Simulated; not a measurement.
Crystals of one structure type (rock salt) and one family of elements, relaxed and computed with plane-wave PAW PBEsol.

| crystal | gap (eV) | electron conductivity mass (mₑ) |
|---|---|---|
| KI | 3.87 | 0.32 |
| NaBr | 4.07 | 0.31 |
| RbBr | 4.22 | 0.36 |
| KBr | 4.34 | 0.37 |
| CsCl | 4.89 | ? |
| RbCl | 4.90 | 0.42 |
| KF | 6.15 | 0.54 |

Fit a straight line to ln m* against ln E_g and predict the withheld value.

Least squares on the 6 shown rows: ln m* = 1.18 × ln E_g + (-2.752), with a scatter of 4 %. For CsCl this gives 0.42. The run itself gave 0.40, within the scatter.

Not the usual ambient phase: CsCl, rock salt. All cells were relaxed under the symmetry of their starts (and spin orders); stability against distortions was not tested throughout. Scalar-relativistic: spin–orbit coupling is off unless named, which matters more the heavier the elements.

Potentials: the later of the program's two PAW sets.
